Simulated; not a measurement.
Input:

ScTi3N:
```xyz
5
Lattice="4.1969 0.0000 0.0000 0.0000 4.1969 0.0000 0.0000 0.0000 4.1969" Properties=species:S:1:pos:R:3 pbc="T T T"
Sc     0.0000     0.0000     0.0000
Ti     0.0000     2.0984     2.0984
Ti     2.0984     0.0000     2.0984
Ti     2.0984     2.0984     0.0000
N      2.0984     2.0984     2.0984
```

This is the PBEsol-relaxed structure.

Q: All from PBEsol (plane waves, PAW), unless another level is named. Estimate the electronic character.

A: metallic (no gap).

Q: What about the density of states at the Fermi level?

A: 1.2 states/eV per atom (mean over ±0.08 eV).

Q: Next, the formation energy from the elements (no fitted shifts)?

A: -0.73 eV/atom.

Space group Pm-3m (anti-perovskite). The start of the workflow was typed in or built on a structure type; neither database checked (COD, Materials Project) lists it. Its standing as an ambient phase is unchecked. The cell was relaxed with PBEsol under the symmetry of its start; whether a distortion lowers the energy is not shown. The workflow began spin-polarised and lost its moments. The references are the lowest solids computed at this level, not always the standard phases (solids in place of the gases).

Potentials: the earlier of the program's two PAW sets. The files were generated under PBE; for other functionals the program regenerates the frozen cores, and for LDA and PBEsol the local potential too.
